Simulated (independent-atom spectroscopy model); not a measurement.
X-ray reflectivity of Si₃N₄ / Pd / La₂O₃ / SiC

Simulated: specular X-ray reflectivity by Parratt recursion with Névot-Croce roughness and Henke factors; no beam divergence or background; θ is the grazing angle of incidence, not 2θ. Photon energy 17479.3 eV; layers from the top.

```tsv
layer	density (g/cm³)	thickness (nm)	roughness of its top (nm)
Si₃N₄	3.06	9.61	0.58
Pd	10.68	38.7	0.28
La₂O₃	5.92	19.8	0.14
SiC	3.21	substrate	0.35
```

(θ (°), log₁₀ R): (0.060, 0.00), (0.070, 0.00), (0.080, 0.00), (0.090, 0.00), (0.100, 0.00), (0.110, -0.01), (0.120, -0.01), (0.130, -0.01), (0.140, -0.01), (0.150, -0.02), (0.160, -0.03), (0.170, -0.05), (0.180, -0.07), (0.190, -0.09), (0.200, -0.18), (0.210, -0.65), (0.220, -0.69), (0.230, -1.22), (0.240, -0.80), (0.250, -1.35), (0.260, -1.42), (0.270, -1.15), (0.280, -1.72), (0.290, -2.18), (0.300, -1.86), (0.310, -1.81), (0.320, -2.15), (0.330, -4.20), (0.340, -2.35), (0.350, -2.03), (0.360, -2.24), (0.370, -3.20), (0.380, -2.78), (0.390, -2.36), (0.400, -2.22), (0.410, -2.35), (0.420, -3.15), (0.430, -2.51), (0.440, -2.17), (0.450, -2.43), (0.460, -3.34), (0.470, -2.86), (0.480, -2.66), (0.490, -2.74), (0.500, -2.99), (0.510, -4.01), (0.520, -3.52), (0.530, -2.94), (0.540, -2.92), (0.550, -3.33)

The reflectivity stays below one half from 0.21° on. Away from its ends the grid shows 8 minima deeper than 0.02 in log₁₀ R, and log₁₀ R is -3.3 at 0.55°. Above the critical angle this step would barely resolve the fastest fringes.
